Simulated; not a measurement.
All numbers below come from DFT PBE, scalar-relativistic, plane waves, PAW. Settings: cutoff 420 eV, Γ-centred meshes spaced at most about 0.3 Å⁻¹, and about 0.25 Å⁻¹ or finer for metals (2π included), Gaussian smearing. Collinear spin in cells that started with moments and kept them past the coarse steps, no spin elsewhere.

Each of these unrelaxed guesses is relaxed in cell and atoms within its symmetry. A guess keeps its type if space group and coordination stay and the shape of the cell changes little (axis ratios within about 15 %, angles within 6°); the volume may change.

1. KTe7

```
K Te
1.0
     8.15131    0.00000    0.00000
    -4.07566    7.05924    0.00000
     0.00000    0.00000    6.44672
K Te
1 7
Direct
  0.00000 0.00000 0.50000
  0.00463 0.50231 0.50000
  0.49769 0.50231 0.50000
  0.49769 0.99537 0.50000
  0.17020 0.34040 0.00000
  0.17020 0.82980 0.00000
  0.65960 0.82980 0.00000
  0.66667 0.33333 0.00000
```

2. BRh

```
B Rh
1.0
     1.45893   -1.56325    0.00000
     1.45893    1.56325    0.00000
     0.00000    0.00000    2.94471
B Rh
1 1
Cartesian
  1.4589 0.0000 0.0000
  1.4589 0.0000 1.4724
```

3. CdBr2

```
Cd Br
1.0
    -3.26874    3.26874    2.15073
     3.26874   -3.26874    2.15073
     3.26874    3.26874   -2.15073
Cd Br
1 2
Direct
  0.50000 0.50000 0.00000
  0.75000 0.25000 0.50000
  0.25000 0.75000 0.50000
```

4. CaCoC4N4 (collinear spin from parallel moments)

```
Ca Co C N
1.0
     6.10086    0.00000    0.00000
     0.00000    6.10086    0.00000
     0.00000    0.00000    6.10086
Ca Co C N
1 1 4 4
Cartesian
  0.0000 0.0000 0.0000
  3.0504 3.0504 3.0504
  1.2159 1.2159 1.2159
  1.2159 4.8850 4.8850
  4.8850 1.2159 4.8850
  4.8850 4.8850 1.2159
  1.8914 1.8914 1.8914
  1.8914 4.2095 4.2095
  4.2095 1.8914 4.2095
  4.2095 4.2095 1.8914
```

5. YAlC4N4

```
Y Al C N
1.0
     6.06795    0.00000    0.00000
     0.00000    6.06795    0.00000
     0.00000    0.00000    6.06795
Y Al C N
1 1 4 4
Direct
  0.50000 0.50000 0.50000
  0.00000 0.00000 0.00000
  0.17840 0.17840 0.17840
  0.17840 0.82160 0.82160
  0.82160 0.17840 0.82160
  0.82160 0.82160 0.17840
  0.28972 0.28972 0.28972
  0.28972 0.71028 0.71028
  0.71028 0.28972 0.71028
  0.71028 0.71028 0.28972
```

Question: Which guesses survive the relaxation?

Answer: Guesses 4 and 5 keep their type.

```csv
guess,kept,start group,end group,V start (Å³/atom),V end,"b/a and c/a, end over start",nearest neighbours start,nearest neighbours end
1,no,P-6m2,P-6m2,46.4,35.2,"1.00, 0.58","K 12, Te 12","K 8, Te 6"
2,no,Cmmm,P6/mmm,6.7,12.8,-,"B 2, Rh 2","B 2, Rh 2"
3,no,I4/mmm,Fm-3m,30.6,28.7,-,"Br 2, Cd 8","Br 4, Cd 8"
4,yes,P-43m,P-43m,22.7,26.9,"1.00, 1.00","C 1, Ca 4, Co 4, N 1","C 1, Ca 4, Co 4, N 1"
5,yes,P-43m,P-43m,22.3,24.3,"1.00, 1.00","Al 4, C 1, N 1, Y 4","Al 4, C 1, N 1, Y 4"
```

Neighbours count within 15 % of an atom's shortest distance; end groups are read at 0.02 Å (0.05 Å in metals).

These runs have no spin–orbit coupling, which can matter for Te. In KTe7 P-6m2 an odd number of electrons in the primitive cell allows no gap without spin; a larger cell or a magnetic state could open one. A magnetic state wasn't ruled out in cells without spin, among them KTe7 P-6m2, YAlC4N4 P-43m. The magnetic state reached may not be the lowest. Cells relaxed within their symmetry can be saddle points.

Run times: 5 of the runs behind this (PBE cell relaxation; inputs of 2 to 10 atoms) needed 6.2 s to 6.5 min of wall time each (median 54 s), on one thread of various AMD EPYC and Intel Xeon processors. Launch command: `dft run input.yaml --threads 1 --pin off --max-ram 2560MiB --backend cpu --events-out ev --progress --plain --runs-dir out`. The hosts were shared, so the times are rough. The program was a development build.
